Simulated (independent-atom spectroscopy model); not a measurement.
**X-ray reflectivity of Nb / InSb / Si**

Simulated: specular X-ray reflectivity by Parratt recursion with Névot-Croce roughness and Henke factors; no beam divergence or background; θ is the grazing angle of incidence, not 2θ. Photon energy 17479.3 eV; layers from the top.

```
layer  density (g/cm³)  thickness (nm)  roughness of its top (nm)
   Nb             7.62            8.09                       0.65
 InSb             5.04              18                        0.9
   Si             2.33       substrate                       0.22
```

| θ (°) | log₁₀ R |
| --- | --- |
| 0.07 | -0.01 |
| 0.09 | -0.01 |
| 0.11 | -0.01 |
| 0.13 | -0.03 |
| 0.15 | -0.18 |
| 0.17 | -0.44 |
| 0.19 | -0.56 |
| 0.21 | -1.06 |
| 0.23 | -1.29 |
| 0.25 | -1.45 |
| 0.27 | -2.16 |
| 0.29 | -2.54 |
| 0.31 | -2.26 |
| 0.33 | -2.69 |
| 0.35 | -2.76 |
| 0.37 | -2.37 |
| 0.39 | -2.47 |
| 0.41 | -2.94 |
| 0.43 | -2.98 |
| 0.45 | -2.82 |
| 0.47 | -3.09 |
| 0.49 | -3.98 |
| 0.51 | -3.61 |
| 0.53 | -3.44 |
| 0.55 | -3.95 |
| 0.57 | -4.30 |
| 0.59 | -3.63 |
| 0.61 | -3.65 |
| 0.63 | -4.24 |
| 0.65 | -4.38 |
| 0.67 | -3.91 |
| 0.69 | -4.02 |
| 0.71 | -4.89 |
| 0.73 | -4.84 |
| 0.75 | -4.32 |
| 0.77 | -4.56 |
| 0.79 | -6.39 |
| 0.81 | -4.85 |
| 0.83 | -4.55 |
| 0.85 | -4.92 |

The reflectivity stays below one half from 0.17° on. Away from its ends the grid shows 8 minima deeper than 0.02 in log₁₀ R, and log₁₀ R is -4.9 at 0.85°. Above the critical angle this step would barely resolve the fastest fringes.
